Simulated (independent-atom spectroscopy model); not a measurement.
**X-ray reflectivity of Pt / Hf / NbN / GaN**

Model calculation of the specular X-ray reflectivity by Parratt recursion with Névot-Croce roughness and Henke factors; no beam divergence or background; θ is the grazing angle of incidence, not 2θ. Photon energy 10000 eV; layers from the top.

```
layer  density (g/cm³)  thickness (nm)  roughness of its top (nm)
   Pt            21.17            17.6                        0.7
   Hf            12.16            4.32                       0.12
  NbN             8.46            14.2                       0.65
  GaN             6.15       substrate                       0.51
```

```tsv
θ (°)	log₁₀ R
0.07	-0.01
0.09	-0.01
0.11	-0.02
0.13	-0.02
0.15	-0.02
0.17	-0.03
0.19	-0.03
0.21	-0.03
0.23	-0.04
0.25	-0.04
0.27	-0.05
0.29	-0.05
0.31	-0.06
0.33	-0.07
0.35	-0.08
0.37	-0.09
0.39	-0.10
0.41	-0.13
0.43	-0.16
0.45	-0.24
0.47	-0.39
0.49	-0.76
0.51	-1.02
0.53	-0.90
0.55	-0.98
0.57	-1.20
0.59	-1.49
0.61	-1.81
0.63	-1.87
0.65	-1.62
0.67	-1.52
0.69	-1.61
0.71	-1.85
0.73	-2.15
0.75	-2.44
0.77	-2.70
0.79	-2.51
0.81	-2.18
0.83	-2.04
0.85	-2.08
0.87	-2.30
0.89	-2.67
0.91	-3.15
0.93	-3.55
0.95	-3.30
0.97	-2.85
0.99	-2.58
1.01	-2.50
1.03	-2.59
1.05	-2.86
```

The reflectivity stays below one half from 0.47° on. Away from its ends the grid shows 4 minima deeper than 0.02 in log₁₀ R, and log₁₀ R is -2.9 at 1.05°.
